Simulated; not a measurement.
PbCClO₂, a strained cell with displaced atoms

```
C Cl O Pb
1.0
     3.16396    3.08835    0.04870
     2.87904   -2.80005   -0.02697
     0.83952   -0.07923   -9.80495
C Cl O Pb
2 2 4 2
Direct
  0.62995 0.38874 0.50444
  0.37593 0.63583 0.49996
  0.27740 0.28941 0.88432
  0.73159 0.72033 0.11769
  0.79200 0.33237 0.61545
  0.68116 0.21266 0.39354
  0.21422 0.67447 0.38944
  0.32309 0.78983 0.62074
  0.77275 0.76874 0.78079
  0.24960 0.21008 0.22248
```

Method: RPBE, no spin polarisation; PAW, plane waves to 420 eV, 4×5×2 (shifted by 0, 0.5, 0 steps) mesh, gaussian occupations (width 0.0495 eV), atoms fixed.

Q: What is the character of the valence top and the conduction bottom?

A: Within 0.7 eV of the edges, the states project mainly on O p (52 %) and Cl p (36 %) below the gap and on O p (45 %) and C p (41 %) above it.

Q: What is the formation energy?

A: -1.02 eV an atom against the elements' usual phases (free molecules for gases, crystals otherwise, with no correction for O₂ or N₂), so it is bound against them; other compounds may still compete. Relaxing would lower it.

Q: Which atom feels the largest force, and which way?

A: The largest is on O8: 4.87 eV/Å, components (-1.29, 1.58, 4.42). It makes 7° with the line to a nearest neighbour, C2 at 1.39 Å, pointing towards it.

Q: Is the cell too large or too small?

A: The pressure is -3.5 GPa (compression positive), so with the atoms held at these fractions the cell would first shrink; the forces are large, so a full relaxation may end otherwise. The principal stresses -14.0, -0.2, 3.6 GPa differ, so its shape would change too.

Q: What is the band gap?

A: The gap on the k mesh is 2.27 eV; the mesh may miss the band edges, so the true gap of this level can be smaller.

Origin: a strained cell with displaced atoms, so it need not be a known compound. Caveats: an odd or shifted mesh can miss the band edges, so this level's true gap may be smaller; no spin-orbit coupling, which can shift this gap by tenths of an eV; atoms or cell far from equilibrium; forces of this functional can be a tenth off on these datasets.

The run behind this (10 atoms in its input) took 24 s (wall time) on 2 threads (processor not recorded). The program was a development build.
